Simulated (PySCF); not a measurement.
H4P+ (SMILES [PH4+]): values from several kinds of calculation

```csv
quantity,value,level,conditions
highest occupied level,-20.65 eV,"CAM-B3LYP/def2-TZVPD, PySCF",[1]
highest occupied level,-22.78 eV,"HF/def2-TZVPD, PySCF",[2]
highest occupied level,-22.77 eV,"HF/def2-TZVPD, PySCF",[1]
highest occupied level,-20.51 eV,"M06-2X/def2-TZVPD, PySCF",[2]
highest occupied level,-17.76 eV,"PBE/def2-TZVPD, PySCF",[2]
mean static polarisability,20.8 bohr³,"CAM-B3LYP/def2-TZVPD, PySCF",[1]
mean static polarisability,20.0 bohr³,"HF/def2-TZVPD, PySCF",[2]
mean static polarisability,20.1 bohr³,"HF/def2-TZVPD, PySCF",[1]
mean static polarisability,20.6 bohr³,"M06-2X/def2-TZVPD, PySCF",[2]
mean static polarisability,21.0 bohr³,"PBE/def2-TZVPD, PySCF",[2]
orbital gap,15.68 eV,"CAM-B3LYP/def2-TZVPD, PySCF",[1]
orbital gap,19.65 eV,"HF/def2-TZVPD, PySCF",[1]
orbital gap,19.66 eV,"HF/def2-TZVPD, PySCF",[2]
orbital gap,15.34 eV,"M06-2X/def2-TZVPD, PySCF",[2]
orbital gap,10.63 eV,"PBE/def2-TZVPD, PySCF",[2]
```

[1] gas phase, geometry B3LYP-D3(BJ)/def2-TZVPD. [2] gas phase, geometry TPSSh-D3(BJ)/def2-TZVPD.

Each value carries the errors of the level beside it; levels differ from row to row.
